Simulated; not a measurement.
# Is this BaReH6 stable against decomposition?

Theory: DFT PBE, scalar-relativistic, plane waves, PAW. All cells share a 420 eV cutoff and Γ-centred k meshes spaced at most about 0.3 Å⁻¹ (2π included). Spin is collinear in cells that carry moments; the others ran without spin or lost their moments.

The zero of energy is the elements' standard structures at the same level (H₂ as a molecule); no fitted shifts are applied.

All energies are static (0 K, no zero-point motion). Spin–orbit coupling, which can matter for Re, is left out. With hydrogen, zero-point motion can shift formation energies by some tens of meV/atom. Another magnetic order may lie lower.

The competitors are the elements and 2 reference phases of this chemical system (from databases or known types: BaH2, BaReH9), relaxed at the same level; other known phases may be missing.

The candidate was reached from: LiVF6 type (Fm-3m).

```xyz
8
Lattice="0.0000 4.2824 4.2824 4.2824 0.0000 4.2824 4.2824 4.2824 0.0000" Properties=species:S:1:pos:R:3 pbc="T T T"
Ba    0.0000    0.0000    0.0000
Re    4.2824    4.2824    4.2824
H     4.2824    2.5223    4.2824
H     4.2824    4.2824    2.5223
H     2.5223    4.2824    4.2824
H     4.2824    6.0424    4.2824
H     6.0424    4.2824    4.2824
H     4.2824    4.2824    6.0424
```

The lowest competing mixture at this composition:

| phase | space group | source | share of atoms | ΔE_f (eV/atom) |
| --- | --- | --- | --- | --- |
| Re | - | element | 0.0536 | -0.0017 |
| BaH2 | Pnma (No. 62) | Materials Project | 0.1607 | -0.511 |
| BaReH9 | P6_3/mmc (No. 194) | Materials Project | 0.7857 | -0.286 |

The lowest database cell of Re (-0.0017) lies slightly below the reference, hence the non-zero entry.

Problem. What are the hull's energy here, the candidate's formation energy and its margin?

Solution. The hull lies at -0.307 eV/atom, the weighted sum of the last column. The candidate has 0.189 eV/atom, which is 0.50 eV/atom above it. The candidate matches no cell in the subsets of the Crystallography Open Database and the Materials Project at hand. A phase this far over the hull is unlikely to be made. It carries parallel moments up to 1.1 μB.
